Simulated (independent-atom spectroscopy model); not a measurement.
## Angle-resolved photoemission from 0.66 nm Cr on GaAs

Simulated: angle-resolved photoelectron peak ratio of a uniform film on a substrate, with effective attenuation lengths from TPP-2M inelastic mean free paths (nominal band gaps) corrected for elastic scattering by the single-scattering albedo, Dirac-Hartree-Slater cross sections, magic-angle geometry in the dipole approximation. Angles are from the surface normal. Film Cr (6.59 g/cm³) on GaAs (5.32 g/cm³), photon energy 1486.7 eV, peaks Cr 2p3/2 (film) and Ga 2p3/2 (substrate).

Attenuation lengths: 1.32 nm for the film peak in the film, 0.634 nm for the substrate peak in the film and 0.826 nm in the substrate.

The ratio is R = R∞·[1 − exp(−d/(L_f cos θ))]/exp(−d/(L_s cos θ)), with L_f and L_s the first two lengths and R∞ = 1.967 the ratio of the bulk signals, which holds the third.

| emission angle (°) | film/substrate ratio |
| --- | --- |
| 0 | 2.19 |
| 10 | 2.25 |
| 20 | 2.46 |
| 30 | 2.87 |
| 40 | 3.67 |
| 45 | 4.35 |
| 50 | 5.37 |
| 55 | 7.03 |
